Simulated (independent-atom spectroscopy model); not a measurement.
**Electron backscattering and penetration of NdAlGe**

Material: NdAlGe, density 6.067 g/cm³ (from a DFT-relaxed cell). Monte Carlo simulation with 6000 electron tracks, free-atom Dirac elastic cross sections and the Joy-Luo stopping power; no straggling, secondaries or channelling.

Beam tilt 0° from the normal.

| beam (keV) | backscatter coefficient | mean exit energy / beam energy | depth holding 99 % of tracks (nm) | median deposition depth (nm) | radius holding 90 % of exits (nm) |
| --- | --- | --- | --- | --- | --- |
| 3 | 0.37 | 0.71 | 87 | 25 | 42 |
| 7 | 0.36 | 0.72 | 300 | 89 | 150 |
| 25 | 0.38 | 0.73 | 2300 | 670 | 1200 |

Run: 1.3 s of CPU time on 1 thread of Intel(R) Xeon(R) Processor @ 2.60GHz (shared host), peak memory 0.87 GiB.
